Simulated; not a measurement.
InGaP2 in space group R3m (No. 160; In on 3a, Ga on 3a, P on 3a, P on 3a) at seven volumes, plane-wave PAW PBEsol, shape and atoms relaxed at each. One row is withheld.

```tsv
V (Å³/atom)	P (GPa)	gap on the k-mesh (eV)
20.672	8.54	1.08
21.353	5.21	0.94
22.035	2.39	0.80
22.716	0.00	0.66
23.398	?	?
24.079	-3.74	0.38
24.761	-5.19	0.25
```

Q: Fit the shown pressures and predict the withheld one.

A: P = (3/2)B₀(x^(7/2) − x^(5/2))[1 + (3/4)(B′ − 4)(x − 1)] with x = (V₀/V)^(2/3). Least squares on the six rows gives V₀ = 22.717 Å³/atom, B₀ = 73.2 GPa, B′ = 4.51. At V = 23.398, x = 0.9805 and P = -2.02 GPa. The run itself gave -2.03 GPa.

Q: Do the same for the gap.

A: A parabola in y = ln(V/V₀) gives E_g = 0.66 + (-4.6)y + (-2)y² eV; at y = 0.0295 that is 0.52 eV. The run gave 0.52 eV.

The first step of the workflow began from a Materials Project structure, measured or hypothetical; the Crystallography Open Database copy checked does not list it. With In and Ga taken as one species the cell has the higher symmetry F-43m, so it may be an ordered model of a mixed-site phase. Its standing as an ambient phase is unchecked. The cell was relaxed with PBEsol under the symmetry of its start; of distortions, only those at the zone centre were tested. Scalar-relativistic: spin–orbit coupling is off unless named, which matters more the heavier the elements.

Potentials: the later of the program's two PAW sets.
